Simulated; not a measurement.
CaSn3:
```xyz
4
Lattice="4.7381 0.0000 0.0000 0.0000 4.7381 0.0000 0.0000 0.0000 4.7381" Properties=species:S:1:pos:R:3 pbc="T T T"
Ca     0.0000     0.0000     0.0000
Sn     0.0000     2.3690     2.3690
Sn     2.3690     0.0000     2.3690
Sn     2.3690     2.3690     0.0000
```

Relaxed with r²SCAN. Special points in fractions of this cell's reciprocal vectors: Γ (0.000, 0.000, 0.000); X (0.000, 0.500, 0.000); M (0.500, 0.500, 0.000); R (0.500, 0.500, 0.500).

List the band energies nearest the Fermi level at these points for the unnamed program at the r²SCAN level (PAW).

In eV from the Fermi level; about four levels below and three above (degenerate sets whole), none deeper than 8.9 eV; points with the same levels are listed once.

```tsv
k	below	above
Γ	-5.05 -5.05 -3.09 -3.09 -3.09	2.10 2.19 2.19 2.19
X	-2.31 -2.31 -1.05 -0.24 -0.24	0.57 0.96 3.08
M	-4.43 -0.74 -0.74 -0.52	0.05 0.80 0.80
R	-4.95 -3.71 -3.71 -3.71	1.55 4.00 4.00
```

Space group Pm-3m (Cu3Au type). The workflow started from a Materials Project entry (that database holds measured and hypothetical structures alike); the Crystallography Open Database files this formula in space group No. 221, but the cells were not matched. Whether it is the stable phase at ambient conditions was not checked. The r²SCAN relaxation kept the symmetry of its start; whether a distortion lowers the energy is not shown. Spin–orbit coupling is left out wherever it is not named.

Potentials: the later of the program's two PAW sets.
